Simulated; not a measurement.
Relaxed-ion elastic tensor of SrTe (rock salt, Fm-3m) in GPa (Voigt order), plane-wave PAW LDA; density 5.14 g/cm³, 34.74 Å³ per atom.

```
96.6  10.7  10.7   0.0   0.0   0.0
10.7  96.6  10.7   0.0   0.0   0.0
10.7  10.7  96.6   0.0   0.0   0.0
 0.0   0.0   0.0  15.5   0.0   0.0
 0.0   0.0   0.0   0.0  15.5   0.0
 0.0   0.0   0.0   0.0   0.0  15.5
```

### Question
Is the crystal mechanically stable?

### Answer
Yes: the smallest eigenvalue of C is 15.5 GPa.

### Question
Work out the Voigt, Reuss and Hill averages.

### Answer
K_V = 39.3, K_R = 39.3, K_H = 39.3; G_V = 26.5, G_R = 20.9, G_H = 23.7 GPa.

### Question
Give Young's modulus, Poisson's ratio, Pugh's ratio and the universal anisotropy index.

### Answer
E = 9KG/(3K + G) = 59.2 GPa; ν = 0.25; K/G = 1.66 (near the Pugh limit of 1.75, no verdict); A_U = 5G_V/G_R + K_V/K_R − 6 = 1.35.

### Question
Estimate the sound speeds and the Debye temperature.

### Answer
v_l = √((K + 4G/3)/ρ) = 3710 m/s, v_t = √(G/ρ) = 2150 m/s, mean 2380 m/s; Θ = (h/k)(3n/4πV)^(1/3) v_m = 217 K.

### Question
Give the Zener ratio and Young's modulus along [100], [110] and [111].

### Answer
A = 2C44/(C11 − C12) = 0.36; 1/E = S11 − 2(S11 − S12 − S44/2)Γ with Γ = 0, 1/4, 1/3 gives 94.5, 48.0, 41.2 GPa.

### Question
Solve the Christoffel equation for the three sound speeds along [100], [110], [111].

### Answer
Eigenvalues of C_ijkl n_j n_l equal ρv². In km/s, slowest first: [100] 1.74, 1.74, 4.33; [110] 1.74, 2.89, 3.67; [111] 2.56, 2.56, 3.42.

The LDA relaxation kept the symmetry of its start; of distortions, only those at the zone centre were tested. Spin–orbit coupling is left out wherever it is not named.

Potentials: the later of the program's two PAW sets.
